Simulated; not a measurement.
W$_{2}$CS$_{2}$:
```xyz
5
Lattice="3.2775 0.0000 0.0000 -1.6387 2.8384 0.0000 0.0000 0.0000 37.0000" Properties=species:S:1:pos:R:3 pbc="T T F"
S      0.0000     1.8923    15.8266
W      1.6387     0.9461    17.4403
C      0.0000     0.0000    18.5000
W      0.0000     1.8923    19.5597
S      1.6387     0.9461    21.1734
```
The layer is periodic in x and y and isolated along z.

Relaxed with PBE.

Q: All from the unnamed program at the PBE level (PAW), unless another level is named. Give the highest zone-centre frequency.

A: 682 cm⁻¹.

Q: What about the dynamical stability at Γ?

A: no clearly imaginary mode.

Space group P-3m1 (M2XT2 MXene (fcc sites)-type). The layer was typed in or built on a layer type; whether it exists free-standing was not checked. The cell was relaxed with PBE under the symmetry of its start. No spin polarisation was allowed. As this level gives no gap, phonon frequencies hold no LO–TO term and depend on the k-mesh and smearing (Fermi–Dirac, 0.1 eV here). Spin–orbit coupling is left out wherever it is not named.

Potentials: the later of the program's two PAW sets.
